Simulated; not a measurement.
PaRh2, relaxed from a MoPt2-type start to space group I4/mmm (read at 0.02 Å)

Computed with an electronic-structure code (plane waves, PAW, 420 eV cutoff): LDA, scalar-relativistic, collinear spin, Γ-centred 12×12×12 mesh, 0.05 eV Gaussian smearing; PAW files: the program's generated set soft_2.

```xyz
3
Lattice="-1.7496 1.7496 4.2109 1.7496 -1.7496 4.2109 1.7496 1.7496 -4.2109" Properties=species:S:1:pos:R:3 pbc="T T T"
Pa    0.0000    0.0000    0.0000
Rh    0.0000    0.0000    5.5864
Rh    0.0000    0.0000    2.8354
```

The structure was built from a prototype; whether the compound forms in it isn't claimed.

Magnetic state: non-magnetic, site spin moments none.

Q: Which orbitals carry the states at the Fermi level, and how many states are there?

A: Within 0.1 eV of it: Rh 4d 28 %, Pa 6d 28 %, Pa 5f 27 % (shares among the projected shells; no valence p shell of Rh is among them; no valence p shell of Pa is among them). The density of states at the Fermi level is about 3.4 states/eV per cell, averaged over 0.3 eV.

Density of states (tetrahedra, averaged over 0.3 eV; states/eV per cell of 3 atoms; energy in eV from the Fermi level; projections on Löwdin-orthogonalised atomic orbitals, summed over sites):

```tsv
E	total	Rh 4d up	Rh 4d down	Pa 5f up	Pa 5f down	Pa 6d up
-7.00	0.0	0.0	0.0	0.0	0.0	0.0
-6.70	0.0	0.0	0.0	0.0	0.0	0.0
-6.40	0.1	0.0	0.0	0.0	0.0	0.0
-6.10	0.1	0.0	0.0	0.0	0.0	0.0
-5.80	0.2	0.0	0.0	0.0	0.0	0.0
-5.50	0.8	0.2	0.2	0.0	0.0	0.1
-5.20	3.0	0.8	0.8	0.0	0.0	0.5
-4.90	3.9	1.1	1.1	0.0	0.0	0.5
-4.60	6.0	2.0	2.0	0.1	0.1	0.5
-4.30	5.7	2.0	2.0	0.1	0.1	0.4
-4.00	4.5	1.6	1.6	0.1	0.1	0.4
-3.70	5.7	2.2	2.2	0.1	0.1	0.4
-3.40	5.4	2.1	2.1	0.1	0.1	0.3
-3.10	2.7	1.0	1.0	0.1	0.1	0.2
-2.80	4.0	1.5	1.5	0.1	0.1	0.2
-2.50	5.3	2.0	2.0	0.2	0.2	0.2
-2.20	6.5	2.6	2.6	0.3	0.3	0.2
-1.90	6.1	2.4	2.4	0.4	0.4	0.2
-1.60	4.6	1.9	1.9	0.3	0.3	0.1
-1.30	3.9	1.7	1.7	0.1	0.1	0.1
-1.00	2.2	0.7	0.7	0.1	0.1	0.1
-0.70	2.1	0.5	0.5	0.2	0.2	0.2
-0.40	1.5	0.3	0.3	0.1	0.1	0.2
-0.10	3.0	0.4	0.4	0.3	0.3	0.4
0.20	3.3	0.3	0.3	0.7	0.7	0.4
0.50	3.6	0.3	0.3	1.1	1.1	0.3
0.80	6.4	0.3	0.3	2.6	2.6	0.2
1.10	9.2	0.4	0.4	3.8	3.8	0.3
1.40	13.5	0.8	0.8	5.5	5.5	0.3
1.70	10.0	0.8	0.8	3.7	3.7	0.4
2.00	6.5	0.5	0.5	1.9	1.9	0.7
2.30	2.6	0.3	0.3	0.3	0.3	0.5
```

The calculation's cell holds 47 valence electrons, an odd number. Without magnetic order each band takes two, so one stays part-filled and the crystal must be a metal. (Only strong correlation, outside this picture, could make a Mott insulator of it.)

These numbers lack spin–orbit coupling. The run wasn't fully tested for a lower electronic state. The starting moments died out; a magnetic state reached from other starts isn't excluded.

The run behind this (3 atoms in its input, 2 SCF iterations) took 40 s of wall time on 4 threads (processor not recorded). The program was a development build.
